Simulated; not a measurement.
CoIrPt (P3m1), relaxed with r²SCAN (plane waves, PAW): a = b = 2.6932 Å, c = 6.5775 Å, α = β = 90.00°, γ = 120.00°.

| Property | Result |
|---|---|
| ΔH_f (eV/atom) | 0.01 |
| spin order, net moment (μB/atom) | ferromagnetic; net 1.01 |

### Question
The same phase is relaxed and computed with PBE in the same code. What are the cell and these values now?

### Answer
a = b = 2.712 Å, c = 6.550 Å, α = β = 90.00°, γ = 120.00°.

- ΔH_f (eV/atom): 0.02
- spin order, net moment (μB/atom): ferromagnetic; net 0.71

Spin orders computed, not proven ground states: CoIrPt, P3m1 (Co on 1a, Pt on 1b, Ir on 1c) with r²SCAN ferromagnetic; CoIrPt, P3m1 (Co on 1a, Pt on 1b, Ir on 1c) with PBE ferromagnetic. Typed or built starts, not in the databases checked: CoIrPt, P3m1 (Co on 1a, Pt on 1b, Ir on 1c). All cells were relaxed under the symmetry of their starts (and spin orders); stability against distortions was not tested throughout. Scalar-relativistic: spin–orbit coupling is off unless named, which matters more the heavier the elements.

Potentials: the earlier of the program's two PAW sets. The files were generated under PBE; for other functionals the program regenerates the frozen cores, and for LDA and PBEsol the local potential too.

The program is a plane-wave DFT code.

Formation energies count from the lowest solids of the elements computed at the same level, not from gases. For cobalt that is the fcc ferromagnet with r²SCAN but the hcp one with PBE.
